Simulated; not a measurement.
ZrSi₂ (C49 type, space group Cmcm)

```
ZrSi2
1.0
    1.84445    -7.43130     0.00000
    1.84445     7.43130     0.00000
    0.00000     0.00000     3.66690
Si Zr
4 2
Cartesian
  1.84445  -6.66282   2.75017
  1.84445   6.66282   0.91672
  1.84445   3.71856   2.75017
  1.84445  -3.71856   0.91672
  1.84445  -1.57331   2.75017
  1.84445   1.57331   0.91672
```

In this cell atom 2 (Si, nearest neighbour Si at 2.392 Å; its periodic images, 3.7 Å or more away, move with it) is moved by s towards the nearest neighbour, unit vector (0.000, 0.642, 0.766); all other atoms and the cell stay fixed.

All values below come from r2SCAN (plane waves to 500 eV, PAW, scalar-relativistic). k mesh 11×11×10 (Γ-centred), Fermi-Dirac smearing 0.05 eV. E stands for the smeared free energy. With partly filled bands, energies and forces of such displacements shift with the k mesh and the smearing. Relaxed ZrSi2 has the space group of a phase filed in the COD or a table of measured cells, and wasn't matched to it further. The PAW data are the program's earlier set. ZrSi2 is run without spin polarisation. ZrSi2 was relaxed with its symmetry unable to fall. ΔE is measured from the undisplaced structure. The last digit holds for this mesh only.

```csv
s (Å),ΔE (meV/cell)
-0.480,1146.3
-0.384,748.8
-0.288,withheld
-0.192,197.9
-0.096,51.5
0.000,0.0
0.096,55.8
0.192,239.7
0.288,583.4
0.384,1132.9
0.480,1956.0
```

Task: Fit a polynomial form (powers 2, 3, 4) to the given rows and predict ΔE at s = -0.288.

Result: Least squares on the 10 given rows: ΔE = (5713)·s² + (3597)·s³ + (4435)·s⁴, in meV/cell with s in Å; root-mean-square residual 6.93 meV/cell. At -0.288 the fit gives 418.4 meV/cell; the calculation gives 431.7 meV/cell, so the interpolation is off by -13.3 (-3.1 %). The quadratic term alone would give 473.9 meV/cell.

(A displaced cell: forces are minus the slopes of the energy, force constants its curvatures, and phonons follow from these.)
